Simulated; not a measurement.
TiS$_{2}$ (CdI2 type), relaxed with LDA (plane waves, PAW): a = b = 3.315 Å, c = 5.447 Å, α = β = 90.00°, γ = 120.00°.

| Property | Value |
|---|---|
| ΔH_f (eV/atom) | -1.40 |
| B₀ by P(V) fit (GPa) | 42.2 |

Task: The same phase is relaxed and computed with PBE+D3(BJ) in the same code. What are the cell and these values now?

Result: a = 3.3603 Å, b = 3.3603 Å, c = 5.5236 Å, α = 90.00°, β = 90.00°, γ = 120.00°.

* **ΔH_f (eV/atom)**: -1.34
* **B₀ by P(V) fit (GPa)**: 38.3

Weakly bound layers, chains or molecules computed without a dispersion correction, so cells and soft constants are ill determined: TiS2, CdI2 type with LDA. All cells were relaxed under the symmetry of their starts (and spin orders); stability against distortions was not tested throughout. Rows with no word on spin ran without spin polarisation.

Potentials: the later of the program's two PAW sets.

The program is a plane-wave DFT code.

Formation energies count from the lowest solids of the elements computed at the same level, not from gases.
